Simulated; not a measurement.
Input file for the program:

Input:
```yaml
crystal:
  lattice:
    - [0.0, 2.5591995703, 2.5591995703]
    - [2.5591995703, 0.0, 2.5591995703]
    - [2.5591995703, 2.5591995703, 0.0]
  atoms:
    - { symbol: Ir, position: [0.0, 0.0, 0.0] }
    - { symbol: Mo, position: [0.5, 0.5, 0.5] }
kpoints:
  mp_grid: { grid: [10, 10, 10] }
  band_path:
    path:
      - [[0.0, 0.0, 0.0], [0.5, 0.0, 0.5], [0.625, 0.25, 0.625]]  # Γ-X-U
      - [[0.375, 0.375, 0.75], [0.0, 0.0, 0.0], [0.5, 0.5, 0.5], [0.5, 0.25, 0.75], [0.5, 0.0, 0.5]]  # K-Γ-L-W-X
    npoints: 12
basis: { ecutwfc: 600, xc_grid: 2 }
hamiltonian:
  xc: pbesol
  pseudopotentials: { paw: { folder: ./paw }, kind: paw_fr }
magnetization: { noncollinear: true, spin_orbit: true }
scf:
  n_extra_bands: 13
  convergence: { dr2_threshold: 0.0000000001 }
  occupations: { method: gaussian, width: 0.05 }
output: { eigenvalues: true }
```

Output (shortened):

```
Pseudopotentials: kind: paw_fr
Pseudopotential: Ir, paw, valence charge 17
Pseudopotential: Mo, paw, valence charge 14
Functional definition: PBEsol
non-collinear run that drives no moment, with spin-orbit …
Crystal: 2 atoms, lattice volume = 33.523 Å³
Basis set: ecut = 600 eV, 1139 PW (Γ), exchange–correlation on 60×60×60 points (8 copies of the dense FFT grid, shifted against one another)
Bands: 44, of which v1, the nominal top of the filled ones, is band 31 counted from 1 (30 counted from 0)
Symmetry: 48 space group operations + 48 with time reversal
k-points: 47 of 1000
Projection manifold: j_resolved (fully-relativistic pseudo-atomic orbitals)
PAW frozen core: Ir, regenerated for the run's functional, and the local potential with it
PAW frozen core: Mo, regenerated for the run's functional, and the local potential with it
Initial density: superposition of atomic densities (chi_scale 0.1, normalization cell, long waves kept (reshape's long-wave potential 0.00 eV rms))
Initial wavefunctions: pseudopotential atomic-orbital guess
Eigensolver: davidson
Functional: x = pbesol(κ = 0.804, μ = 0.12345679012345678), c = pbesol(β = 0.046)
SCF iter   1: F=—  HF=-16730.677001 eV  |F-HF|=—  |Δ(HF+E_count)|=         —  Δρ=1.32e-1  dr2=1.00e1  dr2_m=0.00e0 (ungated)  ethr=3.10e-3  |M|=0.00e0 ∫|m|=0.00e0 μB  |m|>n=0.0e0 m-floor=0.0e0 τ_xc=0.0e0  β_m=0.30  ⟨swp⟩=7.0  Hψ=4771  notcnv=0  defer=24
all-band conjugate gradients solve this SCF's bands
preconditioner: auto → Kerker (q_TF=auto, 2.693 Å⁻¹)
spin=Noncollinear: Kerker preconditioning applied to the charge; magnetization (m_x, m_y, m_z) channels mix plain (no charge-response kernel on spin).
SCF iter   2: F=—  HF=-16729.152398 eV  |F-HF|=—  |Δ(HF+E_count)|=    1.52e0  Δρ=6.58e-2  dr2=1.94e0  dr2_m=0.00e0 (ungated)  ethr=3.10e-3  |M|=0.00e0 ∫|m|=0.00e0 μB  |m|>n=0.0e0 m-floor=0.0e0 τ_xc=0.0e0  β_m=0.41  ⟨swp⟩=2.5  Hψ=1766  notcnv=0  defer=284
SCF iter   3: F=—  HF=-16728.763879 eV  |F-HF|=—  |Δ(HF+E_count)|=   3.89e-1  Δρ=2.71e-2  dr2=2.01e-1  dr2_m=0.00e0 (ungated)  ethr=3.10e-3  |M|=0.00e0 ∫|m|=0.00e0 μB  |m|>n=0.0e0 m-floor=0.0e0 τ_xc=0.0e0  β_m=0.67  ⟨swp⟩=2.0  Hψ=1397  notcnv=0  defer=284
SCF iter   4: F=—  HF=-16728.740000 eV  |F-HF|=—  |Δ(HF+E_count)|=   2.39e-2  Δρ=1.48e-2  dr2=1.26e-1  dr2_m=0.00e0 (ungated)  ethr=6.49e-4  |M|=0.00e0 ∫|m|=0.00e0 μB  |m|>n=0.0e0 m-floor=0.0e0 τ_xc=0.0e0  β_m=0.79  ⟨swp⟩=2.4  Hψ=1660  notcnv=0  defer=274
SCF iter   5: F=—  HF=-16728.726116 eV  |F-HF|=—  |Δ(HF+E_count)|=   1.39e-2  Δρ=6.80e-3  dr2=2.74e-2  dr2_m=0.00e0 (ungated)  ethr=4.06e-4  |M|=0.00e0 ∫|m|=0.00e0 μB  |m|>n=0.0e0 m-floor=0.0e0 τ_xc=0.0e0  β_m=0.82  ⟨swp⟩=2.1  Hψ=1409  notcnv=0  defer=268
SCF iter   6: F=—  HF=-16728.722998 eV  |F-HF|=—  |Δ(HF+E_count)|=   3.12e-3  Δρ=1.93e-3  dr2=2.18e-3  dr2_m=0.00e0 (ungated)  ethr=8.85e-5  |M|=0.00e0 ∫|m|=0.00e0 μB  |m|>n=0.0e0 m-floor=0.0e0 τ_xc=0.0e0  β_m=0.87  ⟨swp⟩=1.2  Hψ=952  notcnv=0  defer=268
SCF iter   7: F=—  HF=-16728.722741 eV  |F-HF|=—  |Δ(HF+E_count)|=   2.57e-4  Δρ=4.65e-4  dr2=1.25e-4  dr2_m=0.00e0 (ungated)  ethr=7.03e-6  |M|=0.00e0 ∫|m|=0.00e0 μB  |m|>n=0.0e0 m-floor=0.0e0 τ_xc=0.0e0  β_m=0.93  ⟨swp⟩=1.2  Hψ=917  notcnv=0  defer=268
SCF iter   8: F=—  HF=-16728.722730 eV  |F-HF|=—  |Δ(HF+E_count)|=   1.19e-5  Δρ=6.20e-5  dr2=2.18e-6  dr2_m=0.00e0 (ungated)  ethr=4.02e-7  |M|=0.00e0 ∫|m|=0.00e0 μB  |m|>n=0.0e0 m-floor=0.0e0 τ_xc=0.0e0  β_m=0.97  ⟨swp⟩=1.7  Hψ=975  notcnv=0  defer=268
SCF iter  11: F=-16728.722729 eV  HF=-16728.722729 eV  |F-HF|=7.28e-12  |Δ(HF+E_count)|=  2.51e-10  Δρ=1.54e-7  dr2=6.90e-12  dr2_m=0.00e0 (ungated)  ethr=1.00e-12  |M|=0.00e0 ∫|m|=0.00e0 μB  |m|>n=0.0e0 m-floor=0.0e0 τ_xc=0.0e0  ⟨swp⟩=9.0  Hψ=3717  notcnv=0
SCF 1 converged in 11 iterations: F = -16728.722729 eV  dr2 = 6.90e-12
NSCF: frozen V_eff on 74 k-points
SCF converged after 11 iterations
Magnetization: |M| = 0.0000 μB,  M = (+0.0000, +0.0000, +0.0000) μB
Absolute magnetization: 0.0000 μB (∫|m|)
  site 0: m = (+0.0000, +0.0000, +0.0000) μB, |m| = 0.0000 μB  (R = 1.06 Å)
  site 1: m = (+0.0000, +0.0000, +0.0000) μB, |m| = 0.0000 μB  (R = 1.06 Å)
Free energy (F): -16728.722729 eV
Harris-Foulkes:  -16728.722729 eV  (|F-HF|=7.28e-12)
Internal energy: -16728.718751 eV  (E = F + TS)
E sigma→0 (E₀):  -16728.720740 eV
Entropy (-TS):   -0.003978 eV (-1.989 meV/atom)
Fermi energy:    20.252218 eV
--- Per-component energies (eV) ---
  E_band       = -248.347753
  E_kinetic    = 947.855097
  E_local      = -2283.892876  (includes V_loc(G=0)·N_el)
  E_nonlocal   = 352.380989
  E_hartree    = 824.340480
  E_xc         = -398.034760
  E_vxc        = -467.803469  (∫ρ·V_xc dr)
  E_paw        = -12314.278199  (= ΣΔE_a)
  E_vpaw       = -445.568505  (= ΣTr[D̂ρ^β])
  E_aug_tail   = 0.000060  (compensation charges beyond the density's cutoff)
  E_ewald      = -3857.570355
  E_core_change = 0.480814  (= ΣΔE_core)
  E_smearing   = -0.003978  (= −TS)
  E_closure    = 0.000000  (closes the sum)
  Σ components = -16728.722729   (vs F -16728.722729, Δ=0.00e0)
  [band-id]    e_kinetic+e_local+e_nonlocal+2·e_hartree+e_vxc+e_vpaw+e_augmentation_tail = -248.347744   (vs E_band -248.347753, Δ=8.92e-6)
--- Band table (eV; the first three rows and the last of 47) ---
  k-point 0: bands = ["-72.0320", "-72.0320", "-41.2398", "-41.2398", "-38.9228", "-38.9228", "-25.3855", "-25.3855", "-25.3855", "-25.3855", "-17.0361", "-17.0361", "-14.4985", "-14.4985", "-14.4985", "-14.4985", "11.7681", "11.7681", "14.3284", "14.3284", "14.3284", "14.3284", "15.0423", "15.0423", "15.0423", "15.0423", "15.3131", "15.3131", "22.3754", "22.3754", "22.3754", "22.3754", "22.9281", "22.9281", "25.0848", "25.0848", "25.0848", "25.0848", "28.1218", "28.1218", "29.5023", "29.5023", "32.3066", "32.3066"]
  k-point 1: bands = ["-72.0319", "-72.0319", "-41.2403", "-41.2403", "-38.9221", "-38.9221", "-25.3863", "-25.3863", "-25.3853", "-25.3853", "-17.0420", "-17.0420", "-14.5116", "-14.5116", "-14.5054", "-14.5054", "12.0090", "12.0090", "14.4558", "14.4558", "14.4733", "14.4733", "15.1062", "15.1062", "15.1908", "15.1908", "15.4279", "15.4279", "22.1231", "22.1231", "22.2172", "22.2172", "22.7215", "22.7215", "24.3796", "24.3796", "24.5146", "24.5146", "28.4971", "28.4971", "29.5110", "29.5110", "31.8965", "31.8965"]
  k-point 2: bands = ["-72.0317", "-72.0317", "-41.2415", "-41.2415", "-38.9204", "-38.9204", "-25.3883", "-25.3883", "-25.3850", "-25.3850", "-17.0573", "-17.0573", "-14.5456", "-14.5456", "-14.5233", "-14.5233", "12.7014", "12.7014", "14.7897", "14.7897", "14.8919", "14.8919", "15.3037", "15.3037", "15.6283", "15.6283", "15.8224", "15.8224", "21.4167", "21.4167", "21.7455", "21.7455", "22.1212", "22.1212", "22.9825", "22.9825", "23.2125", "23.2125", "27.7687", "27.7687", "29.6532", "29.6532", "32.5515", "32.5515"]
  k-point 46: bands = ["-72.0308", "-72.0308", "-41.2336", "-41.2336", "-38.9270", "-38.9270", "-25.4335", "-25.4335", "-25.4021", "-25.4021", "-17.0554", "-17.0554", "-14.5874", "-14.5874", "-14.5674", "-14.5674", "14.6621", "14.6621", "15.3058", "15.3058", "15.5568", "15.5568", "15.9994", "15.9994", "17.0128", "17.0128", "18.6041", "18.6041", "19.7456", "19.7456", "20.6871", "20.6871", "20.7715", "20.7715", "21.6581", "21.6581", "22.6651", "22.6651", "23.8687", "23.8687", "27.2788", "27.2788", "27.7132", "27.7132"]
  band table: 44 of 44 bands, residual norms ≤ 1.0e-3 eV
```

Cost: around 28 core-seconds (rough) on shared cores.

Space group Fm-3m (rock salt). The start of the workflow was typed in or built on a structure type; neither database checked (COD, Materials Project) lists it. COD files the formula under space group No. 51. Its standing as an ambient phase is unchecked. The PBEsol relaxation kept the symmetry of its start. At this level the phase is mechanically unstable. The run is not spin-polarised. Its formation energy is positive at this level, so the cell may be metastable or incomplete.

Potentials: the earlier of the program's two PAW sets. The files were generated under PBE; for other functionals the program regenerates the frozen cores, and for LDA and PBEsol the local potential too.

The program is a plane-wave DFT code.
